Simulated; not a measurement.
# Is this Si6Ge stable against decomposition?

Computed with DFT PBE, scalar-relativistic, plane waves, PAW. All cells share a 420 eV cutoff and Γ-centred k meshes spaced about 0.3 Å⁻¹ or finer (0.25 for metals, 2π included). No spin polarisation.

The zero of energy is the elements' standard structures at the same level; no fitted shifts are applied.

Temperature and zero-point effects are left out.

The competitors are the elements and 3 reference phases of this chemical system (from databases or known types: Si7Ge, SiGe, SiGe2), relaxed at the same level; other known phases may be missing.

The candidate was reached from: random cell.

```yaml
crystal:
  lattice:
    - [2.48860, -2.55203, 0.00000]
    - [2.48860, 2.55203, 0.00000]
    - [0.00000, 0.00000, 9.06368]
  atoms:
    - { symbol: Si, position: [0.74955, 0.74955, 0.00000] }
    - { symbol: Si, position: [0.25045, 0.25045, 0.00000] }
    - { symbol: Si, position: [0.00000, 0.50000, 0.74003] }
    - { symbol: Si, position: [0.50000, 0.00000, 0.25997] }
    - { symbol: Si, position: [0.00000, 0.50000, 0.25997] }
    - { symbol: Si, position: [0.50000, 0.00000, 0.74003] }
    - { symbol: Ge, position: [0.50000, 0.50000, 0.50000] }
```

Problem. Into what would it decompose?

Solution. Its formation energy is 0.361 eV/atom. The lowest competing mixture at this composition is this:

```
phase  space group   source  share of atoms  ΔE_f (eV/atom)
   Si            -  element          0.8571         -0.0007
   Ge            -  element          0.1429         -0.0032
```

The lowest database cells of Si (-0.0007) and Ge (-0.0032) lie slightly below the reference, hence the non-zero entries.

The mixture lies at -0.001 eV/atom, and the candidate lies 0.36 eV/atom above it. The candidate matches no cell in the subsets of the Crystallography Open Database and the Materials Project at hand. The margin is far too high for a likely synthesis.
